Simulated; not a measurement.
RaSe in the CsCl-type structure

Level of theory: DFT, HSE06, scalar-relativistic, no spin polarisation; plane waves to 600 eV with PAW datasets, 4×4×4 k-mesh, Gaussian smearing of 0.05 eV. The datasets are the program's generated set soft_2.

```yaml
crystal:
  lattice:
    - [4.07039, 0.00000, 0.00000]
    - [0.00000, 4.07039, 0.00000]
    - [0.00000, 0.00000, 4.07039]
  atoms:
    - { symbol: Ra, position: [0.00000, 0.00000, 0.00000] }
    - { symbol: Se, position: [0.50000, 0.50000, 0.50000] }
```

This is a trial structure: the heavier alkaline earths' oxides and chalcogenides take the rock-salt structure.

The cell above was scaled in volume, its shape and atoms being fixed by the lattice's symmetry. Energies are counted from the cell above.

The volume is at zero pressure for this level.

```
V (Å³/atom)  ΔE (meV/atom)  P from the stress (GPa)
     32.371           7.08                     1.74
     33.045           1.71                     0.82
     33.719           0.00                     0.00
     34.394           1.58                    -0.74
     35.068           6.12                    -1.41
```

Q: Do the energies and the pressures agree? Compare −ΔE/ΔV between neighbouring points (1 meV/Å³ = 0.1602 GPa) with the mean of their pressures.

A: 
```
interval (Å³/atom)  −ΔE/ΔV (GPa)  mean P (GPa)
    32.37 to 33.04           1.3           1.3
    33.04 to 33.72           0.4           0.4
    33.72 to 34.39          -0.4          -0.4
    34.39 to 35.07          -1.1          -1.1
```
They differ by 0.01 GPa at most.

Q: What do the two routes give for V0, B0 and B0′?

A: A third-order Birch–Murnaghan fit of the energies: V0 = 33.72 Å³/atom, B0 = 39 GPa, B0′ = 4.4. A polynomial of P in ln V, with B = −dP/d ln V at P = 0: V0 = 33.72 Å³/atom, B0 = 39 GPa, B0′ = 4.4.

B0·V0 = 39.1 GPa × 33.72 Å³ = 8.22 eV/atom sets the scale: near the minimum ΔE ≈ ½ B0 V0 x², with x = V/V0 − 1, and a pressure of 0.4 GPa squeezes the volume by about 1 %. At the ends of the curve: x = −4.0 % predicts 6.6 meV/atom and the run gives 7.1; x = +4.0 % predicts 6.6 meV/atom and the run gives 6.1. Compression costs more and expansion less than the parabola says, since the crystal stiffens as it shrinks; B0′ measures that.

These numbers lack spin–orbit coupling. Pressures of hybrids are less tightly converged.

Timing: 5 of the runs behind this (HSE06 single point; inputs of 2 atoms) took 49 s to 5.7 min of wall time each (median 51 s), on 4 threads of Intel Xeon Platinum 8488C (Sapphire Rapids). Launch command: `dft run input.yaml --threads 4 --pin off --max-ram 6144MiB --backend cpu --events-out ev --progress --plain --runs-dir out`. The hosts were shared with other jobs. The program was a development build.
